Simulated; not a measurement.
Simulated powder pattern, Cu Kα, λ = 1.54184 Å (kinematic, ideal powder, no thermal factors, no anomalous dispersion; the 30 strongest lines at most, above 1 %, up to 2θ = 90°):

```tsv
2θ (°)	I/Imax (%)
27.20	1.6
33.47	100
38.84	43
56.10	36
66.93	37
70.33	9.4
83.37	5.5
```

The pattern belongs to a structure relaxed with LDA in a plane-wave PAW code.

Which compound is it?
A. LiH, rock salt
B. Ag2O, Pn-3m (Ag on 4c, O on 2a)
C. HfO2, Pca2_1 (Hf on 4a, O on 4a, O on 4a)
D. RbCl, rock salt

B, Ag2O, Pn-3m (Ag on 4c, O on 2a)

Give the lattice parameters.

a = 4.637 Å.

The LDA relaxation kept the symmetry of its start. At this level the phase is mechanically unstable. The run is not spin-polarised.

Potentials: the later of the program's two PAW sets.
